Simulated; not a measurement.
CsCl: computed property card

CsCl:
Space group Fm-3m (No. 225); a = 6.8981 Å, b = 6.8981 Å, c = 6.8981 Å, α = 90.00°, β = 90.00°, γ = 90.00°

| atom | site | symmetry | x | y | z |
|---|---|---|---|---|---|
| Cs | 4a | m-3m | 0.0000 | 0.0000 | 0.0000 |
| Cl | 4b | m-3m | 0.5000 | 0.5000 | 0.5000 |
(The calculation used a cell of 2 atoms; values per cell refer to that cell.)

Space group Fm-3m (No. 225), rock salt; conventional cell a = 6.898 Å, b = 6.898 Å, c = 6.898 Å, α = 90.00°, β = 90.00°, γ = 90.00°.

Method: plane-wave PAW PBEsol. Structure relaxed to zero pressure with the same functional. Other levels are named where they apply.

Cell and energy:

| Quantity | Value |
|---|---|
| Volume per atom | 41.03 Å³ |
| Density | 3.41 g/cm³ |
| Formation energy from the elements (no fitted shifts) | -1.97 eV/atom |

Electronic structure:

| Quantity | Value |
|---|---|
| Band gap | 4.89 eV (indirect) |
| Valence-band maximum | at X |
| Conduction-band minimum | at Γ |
| Smallest direct gap on the standard path | 4.94 eV |
| Electron effective mass | 0.40 mₑ (isotropic) |
| Electron effective mass with spin–orbit coupling | 0.40 mₑ (isotropic) |
| Hole effective mass | 0.69, 13, 13 mₑ (principal values) |
| Hole effective mass with spin–orbit coupling | 1.2, 1.2, 8.9 mₑ (principal values) |
| HSE06 gap on the PBEsol cell | 6.28 eV |
| Gap with spin–orbit coupling | 4.82 eV |

Mechanics:

| Item | Value |
|---|---|
| Bulk modulus (Birch–Murnaghan fit) | 147 kbar |
| Pressure derivative B′ | 5.3 |
| Elastic constants (relaxed ions, GPa) | C11 = 33.8, C12 = 5.2, C44 = 3.7 |
| Mechanical stability | stable (all eigenvalues of C positive) |
| Hill bulk and shear moduli | 14.7 and 6.6 GPa |
| Young's modulus | 17.3 GPa |
| Poisson's ratio | 0.30 |
| Debye temperature from the elastic constants | 135 K |

Dielectric response:

| Quantity | Value |
|---|---|
| Electronic dielectric constant ε∞ (DFPT) | 2.50 |
| Static dielectric constant ε0 (ions relaxed, cell fixed) | 6.06 |
| Born charges (a third of the trace) | Cs +1.26, Cl -1.26 e |

Phonons:

| Quantity | Value |
|---|---|
| Highest zone-centre frequency (without LO–TO term) | 97 cm⁻¹ |
| Zone-centre stability | no imaginary mode at Γ |
| Dynamical stability on the path | stable (no imaginary branch) |
| Zero-point energy | 14.3 meV/atom |
| Vibrational entropy at 300 K | 52.9 J/(K·mol of atoms) |

The first step of the workflow began from a Materials Project structure, measured or hypothetical; the Crystallography Open Database files this formula in space group No. 225, but the cells were not matched. It is not the phase usual at ambient conditions (space group No. 221). Symmetry was held in the PBEsol relaxation. The references are the lowest solids computed at this level, not always the standard phases (solids in place of the gases). Scalar-relativistic: spin–orbit coupling is off unless named, which matters more the heavier the elements.

Potentials: the earlier of the program's two PAW sets. The files were generated under PBE; for other functionals the program regenerates the frozen cores, and for LDA and PBEsol the local potential too.
